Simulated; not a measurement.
# RaS in the CsCl-type structure

Level of theory: DFT, PBE, scalar-relativistic, no spin polarisation; plane waves to 600 eV with PAW datasets, 6×6×6 k-mesh, Gaussian smearing of 0.05 eV. The datasets are the program's generated set soft_2.

```yaml
crystal:
  lattice:
    - [3.94609, 0.00000, 0.00000]
    - [0.00000, 3.94609, 0.00000]
    - [0.00000, 0.00000, 3.94609]
  atoms:
    - { symbol: Ra, position: [0.00000, 0.00000, 0.00000] }
    - { symbol: S, position: [0.50000, 0.50000, 0.50000] }
```

This is a trial structure: the heavier alkaline earths' oxides and chalcogenides take the rock-salt structure.

The cell is relaxed to zero pressure at this level.

The cell has space group Pm-3m (read at 0.01 Å). In it the stress is 0.00, 0.00, 0.00, 0.00, 0.00, 0.00 GPa and the largest force component 0.000 eV/Å. Each change below starts from this cell, without further relaxation. Stress is in GPa, positive in compression, in the order xx, yy, zz, yz, xz, xy; energies are counted from the cell above.

Task: One atom was moved along a Cartesian axis, and these forces appeared. Which atom, and about how far?
```tsv
atom	Fx (eV/Å)	Fy	Fz
Ra1	0.000	0.000	0.075
S2	0.000	0.000	-0.075
```

Result: Atom 2 (S) is moved by 0.08 Å along z; the energy changes by 3.0 meV per cell. Moving the other atom the opposite way is the same thing.

Task: What happens when atom 2 (S) is moved by 0.05 Å along x?

Result: The energy changes by 1.2 meV per cell, and the force on it along the shift is -0.0466 eV/Å (−F/u = 0.93 eV/Å²). Stress: 0.03, 0.02, 0.02, 0.00, 0.00, 0.00.
| atom | Fx (eV/Å) | Fy | Fz |
| --- | --- | --- | --- |
| Ra1 | 0.047 | 0.000 | 0.000 |
| S2 | -0.047 | 0.000 | 0.000 |
In a harmonic crystal the energy would rise by −½F·u = ½ × 0.93 × 0.05² eV = 1.2 meV, which matches.

Task: A single strain component, atoms carried along, gave the stress -0.08, -0.08, -1.07, 0.00, 0.00, 0.00. Which component, and about how large?

Result: An engineering strain of 1 % in zz; the energy changes by 2.1 meV per cell.

Task: What stress follows from an engineering strain of 1 % in yy, atoms carried along?

Result: -0.08, -1.07, -0.08, 0.00, 0.00, 0.00 GPa; the energy changes by 2.1 meV per cell. The gap on the mesh goes from 1.93 eV to 1.91 eV.
The change of the stress over the strain gives a clamped-atom stiffness of about 107 GPa for this component, a secant value that lies under the elastic constant in tension and over it in compression, by several per cent for each per cent of strain.
In a harmonic crystal the energy would rise by V(½Cε² − σ₀ε), with σ₀ the stress of the unstrained cell, = 2.1 meV, which matches.

Task: All atoms and the cell are disturbed at random:
```xyz
2
Lattice="3.9544 0.0325 0.0078 0.0325 3.9020 0.0344 0.0078 0.0344 3.9389" Properties=species:S:1:pos:R:3 pbc="T T T"
Ra    0.0550    0.0227   -0.0129
S     1.9423    1.9617    2.0034
```
Give the energy change, the stress and the forces.

Result: 11.4 meV per cell; stress 0.09, 1.43, 0.47, -0.23, -0.08, -0.08 GPa. The gap on the mesh goes from 1.93 eV to 1.89 eV.
| atom | Fx (eV/Å) | Fy | Fz |
| --- | --- | --- | --- |
| Ra1 | -0.111 | -0.039 | 0.038 |
| S2 | 0.111 | 0.039 | -0.038 |

Task: All atoms and the cell are disturbed at random:
```xyz
2
Lattice="3.9096 0.0117 -0.0260 0.0117 3.9872 0.0008 -0.0260 0.0008 3.9674" Properties=species:S:1:pos:R:3 pbc="T T T"
Ra    0.0118   -0.0093    0.0144
S     1.9359    2.0092    1.9567
```
Give the energy change, the stress and the forces.

Result: 5.6 meV per cell; stress 0.91, -1.06, -0.56, -0.02, 0.14, -0.07 GPa. The gap on the mesh goes from 1.93 eV to 1.86 eV.
```
atom  Fx (eV/Å)      Fy      Fz
 Ra1     -0.025   0.017  -0.028
  S2      0.025  -0.017   0.028
```

Kohn–Sham gaps of semilocal functionals lie under measured ones, often by a third or more. Spin–orbit coupling, which matters for such heavy elements, is left out.

Run times: 7 timed runs behind this (PBE single point; inputs of 2 atoms) took 2.6 to 11 s of wall time each (median 5.4 s), on 2 threads of Arm Neoverse V1. Launch command: `dft run input.yaml --threads 2 --pin off --max-ram 3072MiB --backend cpu --events-out ev --progress --plain --runs-dir out`. The hosts were shared, and the program was a development build.
